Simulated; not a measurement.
Consider the following.

TaN:
```
CELL_PARAMETERS angstrom
      5.16331     0.00000     0.00000
     -2.58166     4.47156     0.00000
      0.00000     0.00000     2.89083
ATOMIC_POSITIONS crystal
  Ta 0.00000 0.00000 0.00000
  Ta 0.33333 0.66667 0.50000
  Ta 0.66667 0.33333 0.50000
  N  0.50000 0.00000 0.00000
  N  0.50000 0.50000 0.00000
  N  0.00000 0.50000 0.00000
```

This is the LDA-relaxed structure.

Q: All from plane-wave PAW LDA, unless another level is named. Give the electronic character.

A: metallic (no gap).

Q: Predict the formation energy from the elements (no fitted shifts).

A: -1.05 eV/atom.

Q: Next, the density of states at the Fermi level?

A: 0.11 states/eV per atom (mean over ±0.08 eV).

Space group P6/mmm. The workflow started from an entry of the Crystallography Open Database (COD), which files this formula under 5 space groups. It is not the phase usual at ambient conditions (space group No. 189). The cell was relaxed with LDA under the symmetry of its start. At this level the phase is dynamically unstable (imaginary phonons). The run is not spin-polarised. The references are the lowest solids computed at this level, not always the standard phases (solids in place of the gases). Spin–orbit coupling is left out wherever it is not named.

Potentials: the earlier of the program's two PAW sets. The files were generated under PBE; for other functionals the program regenerates the frozen cores, and for LDA and PBEsol the local potential too.
